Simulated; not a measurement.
**Phonon spectrum of MgZn2Te3**

Method: DFT PBE, scalar-relativistic, plane waves, PAW. Cutoff 420 eV, 6×6×4 k-points (Γ-centred), fixed occupations. No spin polarisation. Phonons by linear response, acoustic sum rule imposed.

The cell, relaxed at this level:
```
CELL_PARAMETERS angstrom
4.43942 0.00000 0.00000
-2.21971 3.84465 0.00000
0.00000 0.00000 10.94045
ATOMIC_POSITIONS crystal
Mg 0.33333 0.66667 0.33462
Zn 0.00000 0.00000 0.99461
Zn 0.66667 0.33333 0.67211
Te 0.00000 0.00000 0.23949
Te 0.66667 0.33333 0.91654
Te 0.33333 0.66667 0.59263
```

The cell was found from a structure generator's guess, not taken from experiment. Spin–orbit coupling is left out, which matters for heavy elements. The q mesh is coarse, so values between its points are rough.

Force constants from linear response on a 2×2×1 q mesh.

**Question.** Is the structure dynamically stable on this mesh?

**Answer.** Yes, on this mesh: no mode is imaginary.

**Question.** Give the frequencies (cm⁻¹; i marks imaginary ones) at the irreducible q points, in fractions of the reciprocal vectors, the Γ row without the LO field.

**Answer.**
```tsv
q	star	frequencies
0.000 0.000 0.000	1	0 0 0 36 36 39 39 99 110 153 153 158 158 169 176 247 247 264
0.000 -0.500 0.000	3	45 49 53 54 58 63 113 116 127 148 153 153 154 164 169 242 244 272
```

Run time: the PBE phonon run behind this took 13 min on 4 threads of Arm Neoverse V1, with a peak memory of 4.2 GiB. The command was `dft run input.yaml --threads 4 --pin off --max-ram 8192MiB --backend cpu --events-out ev --progress --plain --runs-dir out`. The host was shared, and the program was a development build.
